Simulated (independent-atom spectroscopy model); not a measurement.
X-ray fluorescence of Ca₃GeN

Material: Ca₃GeN, density 3.19 g/cm³ (from a cell in the Crystallography Open Database). Calculated with the Sherman equation for a thick sample under monochromatic light: primary fluorescence only, ideal detector. Only a fixed set of main lines is modelled (Kα, Kβ; from Sc Lℓ, Lη, Lα, Lβ1-4,6,15, Lγ1-3; from Gd Mα and Mβ, which are rough), and Siegbahn partners within 80 eV are merged at their weighted mean. Lines under 1 keV or 0.3 % are left out.

Input settings:

```yaml
task: "xrf"
elements: ["Ca", "Ge", "N"]
counts: [3, 1, 1]
density: 3.19   # g/cm^3
photon_energy: 15.0   # keV
incidence_angle: 30   # deg
take_off_angle: 60   # deg
```

Conditions: 15 keV photons, incidence 30°, take-off 60° from the surface.

```csv
energy (keV),assignment,relative intensity,depth (μm)
3.690,"Ca Kα1,2",7.3,7.2
4.013,"Ca Kβ1,3",1.1,8.6
9.876,"Ge Kα1,2",100.0,17
10.980,"Ge Kβ1,3",16.2,20
11.101,Ge Kβ2,0.36,20
```

The depth is the 1/e sampling depth of each line in this geometry.

Task: How do the shares of the listed intensity compare with the atomic fractions?

Result: Ge: 93.3 % of the intensity, 20.0 % of the atoms; Ca: 6.7 % of the intensity, 60.0 % of the atoms. Excitation, fluorescence yield and absorption in the matrix differ from line to line. No peak is listed for N (not excited, outside the range or under the cut).
